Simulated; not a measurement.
MgO (rock salt), conventional cell a = 4.214 Å, b = 4.214 Å, c = 4.214 Å, α = 90.00°, β = 90.00°, γ = 90.00°. The calculation uses the primitive cell of 2 atoms, to which meshes and values per cell refer.

This relaxed cell (volume V₀) is scaled evenly in all directions, its shape held. Symmetry pins the atoms to their sites.

Level of theory: PBEsol (plane waves to 420 eV, PAW, scalar-relativistic). k mesh 13×13×13 (Γ-centred), Fermi-Dirac smearing 0.05 eV. E stands for the smeared free energy. Stress and pressure are positive under compression. MgO was relaxed with its symmetry unable to fall. The relaxation of MgO began in Pnma and ended in this group. The zero of ΔE is the relaxed starting cell.

Question: Give the computed ΔE (kJ/mol of atoms) and P (GPa) at V/V₀ = 0.900, 0.920, 0.980, 1.060, 1.080, 1.100.

Answer: 
```csv
V/V₀,ΔE (kJ/mol of atoms),P (GPa)
0.900,5.31,20.6
0.920,3.28,15.6
0.980,0.18,3.3
1.060,1.45,-8.1
1.080,2.49,-10.3
1.100,3.77,-12.3
```

(A scan under strain: stresses follow from slopes of the energy per volume, elastic moduli from its curvatures.)
